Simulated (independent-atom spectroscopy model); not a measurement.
X-ray reflectivity of TiSi₂ / AlN / CdTe / GaN

Calculated: specular X-ray reflectivity by Parratt recursion with Névot-Croce roughness and Henke factors; no beam divergence or background; θ is the grazing angle of incidence, not 2θ. Photon energy 8047.8 eV; layers from the top.

```tsv
layer	density (g/cm³)	thickness (nm)	roughness of its top (nm)
TiSi₂	3.47	14.5	0.63
AlN	2.78	5.31	0.53
CdTe	5.67	3.27	0.8
GaN	6.15	substrate	0.18
```

(θ (°), log₁₀ R): (0.090, -0.02), (0.130, -0.02), (0.170, -0.04), (0.210, -0.06), (0.250, -0.10), (0.290, -0.60), (0.330, -0.26), (0.370, -1.11), (0.410, -3.28), (0.450, -2.01), (0.490, -1.82), (0.530, -1.98), (0.570, -2.34), (0.610, -2.90), (0.650, -3.32), (0.690, -2.98), (0.730, -2.79), (0.770, -2.87), (0.810, -3.22), (0.850, -3.85), (0.890, -3.64), (0.930, -3.35), (0.970, -3.42), (1.010, -3.91), (1.050, -4.86), (1.090, -3.90), (1.130, -3.60), (1.170, -3.67), (1.210, -4.10), (1.250, -5.83), (1.290, -4.52), (1.330, -4.09), (1.370, -4.11), (1.410, -4.47), (1.450, -5.41), (1.490, -5.20), (1.530, -4.79), (1.570, -4.89), (1.610, -5.44), (1.650, -5.66), (1.690, -5.11), (1.730, -5.00), (1.770, -5.26), (1.810, -6.13), (1.850, -6.18), (1.890, -5.56), (1.930, -5.55), (1.970, -6.00), (2.010, -6.67), (2.050, -5.92)

The reflectivity stays below one half from 0.37° on. Away from its ends the grid shows 10 minima deeper than 0.02 in log₁₀ R, and log₁₀ R is -5.9 at 2.05°.
